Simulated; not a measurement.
This run works on a generated trial structure, not on a known crystal.

Input and command of a plane-wave DFT calculation:

```yaml
crystal:
  lattice:
    - [4.15617006, 0.0, 0.0]
    - [-2.07808503, 3.59934885, 0.0]
    - [0.0, 0.0, 5.38905352]
  atoms:
    - { symbol: K, position: [0.0, 0.0, 0.0] }
    - { symbol: Hf, position: [0.0, 0.0, 0.5] }
    - { symbol: O, position: [0.5, 0.0, 0.0] }
    - { symbol: O, position: [0.0, 0.5, 0.0] }
    - { symbol: O, position: [0.5, 0.5, 0.0] }
basis:
  ecutwfc: 420
kpoints:
  mp_grid: { grid: [6, 6, 4] }
hamiltonian:
  xc: pbe
scf:
  occupations: { method: gaussian, width: 0.1 }
  lower_state_search: "off"
output:
  forces: true
  stress: true
  eigenvalues: true
relax:
  adjacent_minimum: "off"
  f_tol: 0.04
  max_steps: 70
  cell: { stress_tol: 0.4 }
```

```bash
dft run input.yaml --threads 1 --pin off --max-ram 2560MiB --backend cpu --events-out ev --progress --plain --runs-dir out
```

Processor: AMD EPYC (Zen 3), 1 thread, on a host shared with other jobs.

**Question.** Estimate time, memory and problem size.

**Answer.** About 71 s, peak memory 0.42 GiB. It solves 32 bands at 21 k points (after reduction by symmetry) with about 1871 plane waves (on the last cell), in 60 SCF iterations over 8 ionic steps.
